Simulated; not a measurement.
YN (rock salt)

```
YN
1.0
    0.00000     4.89567     4.89567
    2.44784     2.44784     4.89567
    2.44784     2.44784     0.00000
N Y
2 2
Cartesian
  0.00000   0.00000   0.00000
  0.00000   2.44784   2.44784
  2.44784   7.34351   7.34351
  2.44784   4.89567   4.89567
```

A phonon eigenvector at X = (0.5, 0.5, 0.0) is frozen into this cell: atom i moves by Q times the vector below, so Q is the largest atomic displacement, in Å. The cell is held. (q is in reciprocal vectors of the primitive cell; the cell shown is doubled to hold the pattern.)

```json
[
 {"atom": "N1", "x": "0.000", "y": "0.000", "z": "1.000"},
 {"atom": "N2", "x": "0.000", "y": "0.000", "z": "-1.000"},
 {"atom": "Y3", "x": "0.000", "y": "0.000", "z": "0.094"},
 {"atom": "Y4", "x": "0.000", "y": "0.000", "z": "-0.094"}
]
```

Level of theory: r2SCAN (plane waves to 500 eV, PAW, scalar-relativistic). k mesh 12×12×12 (Γ-centred), Fermi-Dirac smearing 0.05 eV. E stands for the smeared free energy. YN is run without spin polarisation. YN was relaxed with its symmetry unable to fall. ΔE is measured from the undisplaced structure.

| Q (Å) | ΔE (eV/cell) |
|---|---|
| -0.280 | 0.914 |
| -0.187 | 0.400 |
| -0.093 | 0.099 |
| 0.000 | 0.000 |
| 0.093 | 0.099 |
| 0.187 | 0.400 |
| 0.280 | 0.914 |

**Question.** Which DFPT wavenumber at X = (0.5, 0.5, 0.0) belongs to this mode?
A) 456 cm⁻¹
B) 166 cm⁻¹
C) 302 cm⁻¹

**Answer.** A, 456 cm⁻¹. The curvature of the scan gives 456 cm⁻¹

(For displaced atoms, the force is minus the slope of the energy, and its curvature is a force constant, which sets phonon frequencies.)
